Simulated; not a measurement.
The relaxed structure here is a generated cell of ZrGe: the first start was made by a random draw of sites in a space group, and the end was not matched to a known phase here, so it may be hypothetical.

One stationary structure of ZrGe. Space group I4/mmm (No. 139). Method: r2SCAN (plane waves to 500 eV, PAW, scalar-relativistic).

Space group I4/mmm (No. 139); a = 5.416 Å, b = 5.416 Å, c = 6.247 Å, α = 90.00°, β = 90.00°, γ = 90.00°

```json
[
 {"atom": "Ge", "site": "4e", "symmetry": "4mm", "x": "0.0000", "y": "0.0000", "z": "0.2329"},
 {"atom": "Zr", "site": "4d", "symmetry": "-4m2", "x": "0.0000", "y": "0.5000", "z": "0.2500"}
]
```
(The calculation used a cell of 4 atoms; values per cell refer to that cell.)

* **Volume per atom**: 22.91 Å³
* **Density**: 5.94 g/cm³
* **Band gap**: zero (metallic)
* **Density of states at the Fermi level**: about 0.39 states/eV/atom (0.05 eV Fermi–Dirac broadening, 12×12×12 k-mesh)
* **Shortest distances**: Ge–Zr 2.71 Å; Ge–Ge 2.91 Å; Zr–Zr 3.12 Å
* **k-mesh**: 12×12×12

Band energies at high-symmetry points (eV from the Fermi level; labels of this space group; no spin-orbit coupling), from −5 eV up to 2.7 eV:

| point | energies |
|---|---|
| Γ | -1.92 -1.67 -1.26 -1.26 -1.08 -0.15 -0.15 0.78 0.78 1.48 |
| X | -4.88 -3.89 -3.01 -2.30 -1.43 -1.27 1.04 1.92 2.19 |
| P | -4.06 -4.06 -1.82 -1.82 -1.13 -0.85 0.26 0.26 2.09 2.19 |
| N | -2.80 -2.47 -1.92 -1.50 -1.18 -0.68 0.92 1.01 1.46 1.50 |
| M | -3.62 -2.51 -2.51 -1.46 0.01 0.68 0.68 1.96 2.50 2.50 |
| S | -3.64 -2.79 -2.51 -1.39 -0.07 0.58 0.82 1.00 2.66 |
| S0 | -3.64 -2.79 -2.51 -1.39 -0.07 0.58 0.82 1.00 2.66 |
| R | -3.66 -3.04 -2.49 -1.36 -0.23 0.72 0.74 0.75 2.16 |

No spin polarisation in the result.

The run could not lose the symmetry of its start: the end is stationary, and may be a saddle point rather than a minimum.
